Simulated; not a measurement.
A: AlRu (CsCl type), a = b = c = 2.9825 Å, α = β = γ = 90.00°
B: hypothetical ZrS2 (fluorite), a = b = c = 6.256 Å, α = β = γ = 90.00°
C: MgSe (rock salt), a = b = c = 5.472 Å, α = β = γ = 90.00°
D: ZnS (zinc blende), a = b = c = 5.389 Å, α = β = γ = 90.00°

Scan: energy against volume (even scaling of the relaxed cell, symmetry kept). All come from one method, each on a k mesh of its own. AlRu is run without spin polarisation. All were relaxed with their symmetry unable to fall. ZrS2 is run without spin polarisation. ZrS2 was placed on the fluorite prototype; in this space group it isn't among the measured cells at hand, so it is a hypothetical phase, unless it forms under other conditions; the measured ambient cells at hand have space group No. 164.

Q: Rank these by bulk modulus (fitted) (lowest first), as r2SCAN (plane waves to 500 eV, PAW, scalar-relativistic) gives it.

A: C (66.2 GPa), D (78.6 GPa), B (111 GPa), A (221 GPa)

(Under strain, the slope of the energy per volume gives the stress and its curvature an elastic modulus.)
